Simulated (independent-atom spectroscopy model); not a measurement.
**Angle-resolved photoemission from 2.7 nm NbN on SiC**

Model calculation of the angle-resolved photoelectron peak ratio of a uniform film on a substrate, with effective attenuation lengths from TPP-2M inelastic mean free paths (nominal band gaps) corrected for elastic scattering by the single-scattering albedo, Dirac-Hartree-Slater cross sections, magic-angle geometry in the dipole approximation. Angles are from the surface normal. Film NbN (7.96 g/cm³) on SiC (3.21 g/cm³), photon energy 1486.7 eV, peaks Nb 3p3/2 (film) and C 1s (substrate).

Attenuation lengths: 1.49 nm for the film peak in the film, 1.58 nm for the substrate peak in the film and 2.32 nm in the substrate.

The ratio is R = R∞·[1 − exp(−d/(L_f cos θ))]/exp(−d/(L_s cos θ)), with L_f and L_s the first two lengths and R∞ = 3.358 the ratio of the bulk signals, which holds the third.

| emission angle (°) | film/substrate ratio |
| --- | --- |
| 0 | 15.6 |
| 10 | 16.1 |
| 20 | 17.8 |
| 30 | 21.3 |
| 40 | 28.5 |
| 45 | 35.0 |
| 50 | 45.4 |
| 55 | 63.8 |
